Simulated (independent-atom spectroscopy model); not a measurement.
Simulated characterisation of AlAg

Density 6.518 g/cm³ (from a cell in the Crystallography Open Database); formula mass 135 g/mol; mass fractions Al 20.0 %, Ag 80.0 %.

**X-ray optical constants.** With n = 1 − δ + iβ, δ and β are computed by summing Henke factors over the formula unit; they are rough near edges. The attenuation length counts photoabsorption alone, and no critical angle is given where β exceeds 0.3 δ.

```
hν (eV)          δ          β  attenuation length (μm)  critical angle (°)
     85  4.969e-02  6.508e-02                   0.0178                   –
  91.84  5.310e-02  5.375e-02                   0.0200                   –
    159  1.788e-02  9.232e-03                   0.0672                   –
    277  6.667e-03  2.762e-03                    0.129                   –
  392.4  1.926e-03  1.574e-03                    0.160                   –
 1486.7  4.655e-04  1.033e-04                    0.643                1.75
 2293.2  2.061e-04  3.123e-05                     1.38                1.16
 5414.7  4.081e-05  6.001e-06                     3.04               0.518
   6880  2.559e-05  2.499e-06                     5.74               0.410
  14800  5.453e-06  1.412e-07                     47.2               0.189
22162.9  2.387e-06  3.071e-08                      145               0.125
```

The total electron density is 1.75 per Å³.

**Core-loss edges.** Simulated for a thin specimen: atoms × partial cross section (first Born approximation, Dirac-Hartree-Slater continuum), single scattering, no white lines or giant resonances. Listed are K, p, d and f edges from 35 to 3200 eV; where a pair is split by more than 0.35 of the window only the lower edge is given, and overlap of windows is ignored.

Conditions: 100 keV beam, collection semi-angle 20 mrad, window 100 eV.

```csv
edge (eV),assignment,relative intensity,cross section (b)
58,"Ag N2,3",44.0,83100
72,"Al L2,3",100.0,189000
368,"Ag M4,5",9.7,18300
573,"Ag M2,3",1.2,2230
1559,Al K,0.075,142
```

**Electron mean free paths.** Computed with TPP-2M (inelastic) and free-atom Dirac partial waves (elastic, transport); the effective attenuation length for overlayers is L = λ(1 − 0.738 ω) with albedo ω = λ/(λ + λ_tr). The TPP-2M gap parameter is set to 0, which shortens the paths if the solid is an insulator. Both formulas are extrapolated above 2 keV.

TPP-2M valence count per formula unit: 14; free-electron plasmon energy 23.7 eV.

```csv
energy (eV),inelastic λ (nm),elastic (nm),transport (nm),albedo,attenuation length (nm)
134,0.527,0.324,0.887,0.373,0.382
200,0.629,0.409,1.20,0.343,0.470
237,0.689,0.449,1.36,0.337,0.517
500,1.10,0.680,2.49,0.307,0.851
1000,1.81,0.999,5.31,0.254,1.47
1400,2.34,1.21,8.09,0.225,1.96
8000,9.67,3.62,97.7,0.090,9.03
10000,11.7,4.21,137,0.078,11.0
```

**Photoelectron survey.** Simulated survey. Each area is atoms × Dirac-Hartree-Slater cross section × dipole angular factor (unpolarised light) × TPP-2M mean free path, with flat transmission and tabulated elemental binding energies, so there are no chemical shifts. The TPP-2M gap parameter is set to 0, which shortens the paths if the solid is an insulator. Listed are full shells bound by more than 14 eV, with kinetic energy above 150 eV and area above 1 % of the strongest (a doublet is listed only if both partners pass the cuts on binding and kinetic energy, and then whole if its stronger partner passes 1 %); Auger lines and the 2s levels of N, O and F are left out, and shallow levels are bands in real solids.

Conditions: photon energy 1486.7 eV, 54.7° between source and analyser.

```
binding energy (eV)  assignment  relative intensity
               58.3    Ag 4p3/2                15.6
               63.7    Ag 4p1/2                 8.0
               72.6       Al 2p                 6.1
               97.0       Ag 4s                 7.2
              117.8       Al 2s                 8.4
              368.3    Ag 3d5/2               100.0
              374.0    Ag 3d3/2                68.8
              573.0    Ag 3p3/2                66.8
              603.8    Ag 3p1/2                32.5
              719.0       Ag 3s                21.7
```
